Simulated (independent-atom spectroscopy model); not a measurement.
## X-ray reflectivity of Cr / SrTiO₃

Simulated: specular X-ray reflectivity by Parratt recursion with Névot-Croce roughness and Henke factors; no beam divergence or background; θ is the grazing angle of incidence, not 2θ. Photon energy 6930.3 eV; layers from the top.

| layer | density (g/cm³) | thickness (nm) | roughness of its top (nm) |
| --- | --- | --- | --- |
| Cr | 6.29 | 4.59 | 0.77 |
| SrTiO₃ | 5.12 | substrate | 0.31 |

(θ (°), log₁₀ R): (0.100, -0.03), (0.150, -0.05), (0.200, -0.07), (0.250, -0.09), (0.300, -0.13), (0.350, -0.24), (0.400, -0.75), (0.450, -1.07), (0.500, -1.30), (0.550, -1.49), (0.600, -1.67), (0.650, -1.84), (0.700, -2.00), (0.750, -2.17), (0.800, -2.34), (0.850, -2.51), (0.900, -2.69), (0.950, -2.88), (1.000, -3.07), (1.050, -3.28), (1.100, -3.48), (1.150, -3.69), (1.200, -3.88), (1.250, -4.04), (1.300, -4.14), (1.350, -4.20), (1.400, -4.23), (1.450, -4.25), (1.500, -4.27), (1.550, -4.29), (1.600, -4.33), (1.650, -4.38), (1.700, -4.45), (1.750, -4.53), (1.800, -4.63), (1.850, -4.74), (1.900, -4.87), (1.950, -5.01), (2.000, -5.19), (2.050, -5.38), (2.100, -5.62), (2.150, -5.90), (2.200, -6.25), (2.250, -6.71), (2.300, -7.28), (2.350, -7.23), (2.400, -6.84), (2.450, -6.59), (2.500, -6.44), (2.550, -6.34)

The reflectivity stays below one half from 0.4° on. Away from its ends the grid shows 1 minimum deeper than 0.02 in log₁₀ R, and log₁₀ R is -6.3 at 2.55°.
